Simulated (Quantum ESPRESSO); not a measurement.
Field gradients of NaHF2 from the PAW reconstruction of the field gradient on a scalar-relativistic PBE ground state (a modified build of Quantum ESPRESSO, JTH datasets), 30 Ha, k-mesh 8×8×8 through Γ:

```
NaF2H
1.0
    1.68032     0.97013     4.66225
   -1.68032     0.97013     4.66225
    0.00000    -1.94026     4.66225
Na H F
1 1 2
Cartesian
  0.00000   0.00000   0.00000
  0.00000   0.00000   6.99337
  0.00000   0.00000   8.13470
  0.00000   0.00000   5.85205
```
The cell was made here from a computed Materials Project entry: strained by +2 % along the unique axis and by -1 % across it, atoms relaxed (PBE without dispersion, pw.x of Quantum ESPRESSO, symmetry kept). The parent is NaHF2 in R-3m; whether this form has been observed was not checked. Stability against distortions was not tested.

Vzz is the sum of three terms, each taken along its main axis: the smooth valence density, the ions (nucleus and frozen core) with the augmentation charges of all other spheres, and the all-electron minus smooth density in the atom's own sphere. The split hangs on the datasets.  Cores are frozen. Against all-electron runs on small test molecules, this scheme's |Vzz| missed by −3 to +1 % on H, −6 to +4 % (−29 % in KF) on F. Na had no test against all-electron runs.

```csv
site,smooth valence density,ions and other spheres,own sphere,Vzz (a.u.)
Na (atom 1),0.118,-0.117,___,___
H (atom 2),-2.257,2.349,___,___
"F (atoms 3, 4)",-0.075,0.269,___,___
```

Task: Some entries are withheld; supply them.

Result: 
- Na (atom 1), own sphere: 0.025
- Na (atom 1), Vzz (a.u.): 0.025
- H (atom 2), own sphere: -0.007
- H (atom 2), Vzz (a.u.): 0.085
- F (atoms 3, 4), own sphere: 0.905
- F (atoms 3, 4), Vzz (a.u.): 1.098
